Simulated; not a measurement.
MgF2:
```cif
data_F8Mg4
_chemical_formula_sum 'Mg4 F8'
_space_group_name_H-M_alt 'Pa-3'
_space_group_IT_number 205
_space_group_name_Hall '-P 2ac 2ab 3'
_cell_length_a 4.93536
_cell_length_b 4.93536
_cell_length_c 4.93536
_cell_angle_alpha 90.000
_cell_angle_beta 90.000
_cell_angle_gamma 90.000
loop_
_atom_site_label
_atom_site_type_symbol
_atom_site_symmetry_multiplicity
_atom_site_Wyckoff_symbol
_atom_site_fract_x
_atom_site_fract_y
_atom_site_fract_z
_atom_site_occupancy
Mg1 Mg 4 a 0.00000 0.00000 0.00000 1
F1 F 8 c 0.34101 0.34101 0.34101 1
```

Relaxed with r²SCAN.

Task: Give the optical modes at the zone centre with their infrared and Raman activity from DFPT, plane-wave PAW r²SCAN.

Result: Transverse frequencies, without the LO–TO term; a row sums one degenerate level.

```
ω (cm⁻¹)  degeneracy  IR ((D/Å)²/amu)  Raman (Å⁴/amu)  activity  symmetry
--------  ----------  ---------------  --------------  --------  --------
126                3             9.99               0        IR        Tu
197                1             0.00           0.087     Raman        Ag
241                3             0.00           0.066     Raman        Tg
243                1             0.00               0    silent        Au
264                2             0.00               0    silent        Eu
285                2             0.00            0.10     Raman        Eg
287                3             6.57               0        IR        Tu
314                1             0.00               0    silent        Au
365                3            44.69               0        IR        Tu
378                3             0.00               0    silent        Tg
423                3            13.25               0        IR        Tu
441                3             0.00               0    silent        Tg
450                2             0.00               0    silent        Eu
467                3             5.49               0        IR        Tu
```

Task: How high does the top mode go among those that the LO–TO term moves?

Result: 608 cm⁻¹ for q along x.

The first step of the workflow began from a Materials Project structure, measured or hypothetical; the Crystallography Open Database copy checked does not list it. It is not the phase usual at ambient conditions (space group No. 136). The r²SCAN relaxation kept the symmetry of its start; its stability against distortions is not shown here.

Potentials: the later of the program's two PAW sets.
